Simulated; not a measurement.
**CaSe3 in 2 geometries**

DFT with all electrons, full-potential LAPW; PBE, scalar-relativistic, point nuclei, basis target 0.25 meV an atom. The k mesh is very coarse, so the numbers hold for this mesh alone. Atoms are numbered as listed.

Cell A: CaSe3 in a generated model structure, strained or displaced out of its symmetry, 26.41 Å³ an atom. Sampling: 2×2×2 (shift 0.5, 0.5, 0.5) k-points, Fermi–Dirac smearing of 0.15 eV. No spin polarisation.

Lattice vectors (Å):
```
-2.2141  4.0063  0.0012
 4.1722  2.1158 -0.7686
-0.9256 -0.2096 -4.7863
```

```json
{"atom": "Ca1", "x": "0.2776", "y": "0.8670", "z (fractional)": "0.2611"}
{"atom": "Se2", "x": "0.2779", "y": "0.3782", "z (fractional)": "0.8207"}
{"atom": "Se3", "x": "0.8134", "y": "0.8835", "z (fractional)": "0.8113"}
{"atom": "Se4", "x": "0.7882", "y": "0.3419", "z (fractional)": "0.2927"}
```

Cell B: CaSe₃ in a generated model structure, strained or displaced out of its symmetry, 22.49 Å³ an atom. Sampling: 2×2×2 (shift 0.5, 0.5, 0.5) k-points, Fermi–Dirac smearing of 0.15 eV. No spin polarisation.

```
CELL_PARAMETERS angstrom
-2.45447 -1.95143 -3.21993
2.25757 -3.85914 1.03488
-2.80773 -1.31829 3.11080
ATOMIC_POSITIONS crystal
Ca 0.79169 0.20125 0.47646
Se 0.77620 0.62026 0.04285
Se 0.29042 0.19400 0.94754
Se 0.30197 0.73088 0.48423
```

Question: Order the cells by pressure, lowest first, and give each cell's largest force.

Answer: A: -5.60 GPa, 0.41 eV/Å; B: 3.49 GPa, 2.22 eV/Å.

In full, cell A:

```json
{"atom": "Ca1", "Fx (eV/Å)": "0.104", "Fy (eV/Å)": "-0.055", "Fz (eV/Å)": "0.122"}
{"atom": "Se2", "Fx (eV/Å)": "-0.093", "Fy (eV/Å)": "0.172", "Fz (eV/Å)": "0.173"}
{"atom": "Se3", "Fx (eV/Å)": "-0.125", "Fy (eV/Å)": "-0.200", "Fz (eV/Å)": "0.095"}
{"atom": "Se4", "Fx (eV/Å)": "0.114", "Fy (eV/Å)": "0.082", "Fz (eV/Å)": "-0.390"}
```

Stress tensor (GPa, compression positive), pressure -5.60 GPa:
```
-5.17  0.46  2.00
 0.46 -7.55 -0.69
 2.00 -0.69 -4.07
```

In full, cell B:

| atom | Fx (eV/Å) | Fy (eV/Å) | Fz (eV/Å) |
| --- | --- | --- | --- |
| Ca1 | -1.356 | 0.569 | 0.467 |
| Se2 | 1.820 | -1.117 | -0.609 |
| Se3 | -0.271 | -0.016 | 0.292 |
| Se4 | -0.193 | 0.564 | -0.149 |

Pressure 3.49 GPa; stress xx yy zz yz xz xy (GPa, compression positive): 6.65 3.25 0.56 -1.26 -0.19 -2.53.

Of two timed runs behind this (PBE single point; inputs of 4 atoms), the shorter took 7 s of wall time and the longer 9 s, on one thread (processor not recorded). Launch command: `dft run in.yaml --backend cpu --pin off --plain --threads 1 --events-out e.ndjson --runs-dir o`. The hosts were shared, so the times are rough. The program was a development build.
